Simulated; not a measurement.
**How the functional changes RaTe (CsCl-type start)**

The compound was started in one structure type and brought to zero pressure at each level (plane-wave PAW code unnamed, Gaussian smearing of 0.05 eV, scalar-relativistic unless SOC, spin–orbit coupling, is named).

The start came from a table of structure types; no claim is made that the compound takes it.

The cell at PBEsol (neighbours within 15 % of each site's shortest distance, so a longer bond may be listed from one end only): It takes space group Pm-3m (No. 221, cubic). Conventional cell: a = 4.261 Å, b = 4.261 Å, c = 4.261 Å, α = 90.00°, β = 90.00°, γ = 90.00°. Ra (site symmetry m-3m) has 8 Te at 3.69 Å as nearest neighbours. Te (site symmetry m-3m) is surrounded by 8 Ra at 3.69 Å.

| level | cutoff (eV) | k-mesh | final group | a (Å) | V (Å³/atom) | gap (eV) | B0 (GPa) | E_f (eV/atom) |
| --- | --- | --- | --- | --- | --- | --- | --- | --- |
| PBEsol | 600 | 6×6×6 | Pm-3m | 4.261 | 38.68 | 1.03 | 34 | -1.56 |
| r²SCAN | 600 | 6×6×6 | Pm-3m | 4.346 | 41.03 | 1.61 | 32 | -1.87 |

Estimate the row for PBE (600 eV, 8×8×8 mesh).

final group Pm-3m, a (Å) 4.347, V (Å³/atom) 41.06, gap (eV) 1.16, B0 (GPa) 30, E_f (eV/atom) -1.55.

Volumes against PBE: PBEsol −5.8 %, r²SCAN −0.1 %. PBEsol < PBE is the usual order of volumes: a stronger gradient correction lowers the energy of inhomogeneous, expanded densities and so lengthens the bonds (here 2.0 % in length from PBEsol to PBE, a third of the change in volume). Of these two, the larger cell is the softer: stretching the PBEsol crystal to the PBE volume along its own (Murnaghan) curve would take its modulus to B0 (V0/V)^B0′ = 34 × (38.68/41.06)^4.4 = 26 GPa, against 30 GPa found, so volume alone would soften it more than is found. r²SCAN widens the gap by 0.46 eV over PBE, as meta-GGAs in the generalised Kohn–Sham scheme often do. The formation energy spans 0.32 eV/atom over the functionals (r²SCAN lowest, PBE highest); the spread holds the functional's effect on the elements as well as on the compound.

Spin–orbit coupling is left out, which matters for the heaviest elements here. The PAW datasets are PBE ones. The gaps are differences of one-electron levels. E_f is the formation energy from the elements run alike, at 0 K, without zero-point energy or dispersion between the molecules, chains or layers of the solid elements; it is good to about 0.01 eV/atom as a calculation.

All runs used the PAW datasets of the set soft_2.

Wall-clock times with 2 atoms in the input, where recorded: PBEsol single point (5 runs), 1.1 to 3.9 s each on 4 threads (processor not recorded); PBE single point (8 runs), 1.9 to 11 s each on 2 threads of Arm Neoverse V2; r2SCAN single point (6 runs), 3.9 to 17 s each on 2 threads of Arm Neoverse V2. Launch command of the longest: `dft run input.yaml --threads 2 --pin off --max-ram 3072MiB --backend cpu --events-out ev --progress --plain --runs-dir out`. This isn't a like-for-like benchmark. Some hosts were shared with other jobs. The program was a development build.
